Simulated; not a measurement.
# Si2GeC3 and its competing phases

These are results of DFT PBE, scalar-relativistic, plane waves, PAW, not measurements. Settings: cutoff 420 eV, Γ-centred meshes spaced at most about 0.3 Å⁻¹, and about 0.25 Å⁻¹ or finer for metals (2π included), Gaussian smearing. No spin polarisation.

Energies over the elements count from the elements' standard structures at the same level, with no fitted energy shifts.

Temperature and zero-point effects are left out. The reference form of C is held partly by dispersion forces, which this level lacks.

The competitors are the elements and 4 reference phases of this chemical system (from databases or known types: Si7Ge, SiC, SiGe, SiGe2), relaxed at the same level; other known phases may be missing.

The candidate was reached from: Al3Ni2Pt type (P4/mmm).

```cif
data_structure
_symmetry_space_group_name_H-M 'P4/mmm'
_symmetry_Int_Tables_number 123
_cell_length_a 2.8079
_cell_length_b 2.8079
_cell_length_c 8.8042
_cell_angle_alpha 90.000
_cell_angle_beta 90.000
_cell_angle_gamma 90.000
_cell_volume 69.42
loop_
_atom_site_label
_atom_site_type_symbol
_atom_site_symmetry_multiplicity
_atom_site_Wyckoff_symbol
_atom_site_fract_x
_atom_site_fract_y
_atom_site_fract_z
_atom_site_occupancy
Si1 Si 2 g 0.00000 0.00000 0.27910 1
Ge1 Ge 1 a 0.00000 0.00000 0.00000 1
C1 C 2 h 0.50000 0.50000 0.34349 1
C2 C 1 d 0.50000 0.50000 0.50000 1
```

The lowest competing mixture at this composition:

```
phase       space group             source  share of atoms  ΔE_f (eV/atom)
   Ge                 -            element          0.1667         -0.0032
    C                 -            element          0.1667         -0.0002
  SiC  P6_3mc (No. 186)  Materials Project          0.6667          -0.204
```

The lowest database cells of Ge (-0.0032) and C (-0.0002) lie slightly below the reference, hence the non-zero entries.

Problem. What are the hull's energy here, the candidate's formation energy and its margin?

Solution. The hull lies at -0.137 eV/atom, the weighted sum of the last column. The candidate has 0.811 eV/atom, which is 0.95 eV/atom above it. The candidate matches no cell in the subsets of the Crystallography Open Database and the Materials Project at hand. A phase this far over the hull is unlikely to be made. It holds C–C units of three or more atoms (shortest 1.38 Å).
